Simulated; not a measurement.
SnSe:
```
SnSe
1.0
    1.98471    -5.55873     0.00000
    1.98471     5.55873     0.00000
    0.00000     0.00000     6.21694
Sn Se
2 2
Direct
  0.15832   0.84168   0.25000
  0.84168   0.15832   0.75000
  0.83017   0.16983   0.25000
  0.16983   0.83017   0.75000
```

Relaxed with PBE+D3(BJ). Special points in fractions of this cell's reciprocal vectors: Γ (0.000, 0.000, 0.000); Y (-0.500, 0.500, 0.000); C0 (-0.282, 0.718, 0.000); Σ0 (0.282, 0.282, 0.000); Z (0.000, 0.000, 0.500); A0 (0.282, 0.282, 0.500); E0 (-0.282, 0.718, 0.500); T (-0.500, 0.500, 0.500); S (0.000, 0.500, 0.000); R (0.000, 0.500, 0.500).

**Question.** List the band energies nearest the valence-band maximum at these points for the unnamed program at the PBE+D3(BJ) with spin–orbit coupling level (PAW).

**Answer.** In eV from the valence-band maximum; about four levels below and three above (degenerate sets whole), none deeper than 8.9 eV; points with the same levels are listed once.

| k | below | above |
|---|---|---|
| Γ | -1.68 -1.68 -1.30 -1.30 | 1.84 1.84 2.95 2.95 |
| Y | -0.96 -0.96 -0.21 -0.21 | 0.96 0.96 2.19 2.19 |
| C0 | -2.23 -2.23 -1.14 -1.14 | 1.14 1.14 2.37 2.37 |
| Z | -1.66 -1.66 -1.66 -1.66 | 1.71 1.71 1.71 1.71 |
| A0 | -0.79 -0.79 -0.76 -0.76 | 1.01 1.01 1.02 1.02 |
| T | -0.24 -0.24 -0.24 -0.24 | 0.99 0.99 0.99 0.99 |
| S | -2.24 -2.24 -1.60 -1.60 | 1.65 1.65 1.81 1.81 |
| R | -0.86 -0.86 -0.86 -0.86 | 1.03 1.03 1.03 1.03 |

Space group Cmcm. This is a known high-temperature phase of the composition, computed here at zero pressure and temperature. The cell was relaxed with PBE+D3(BJ) under the symmetry of its start. At this level the phase is dynamically unstable (imaginary phonons).

Potentials: the later of the program's two PAW sets.
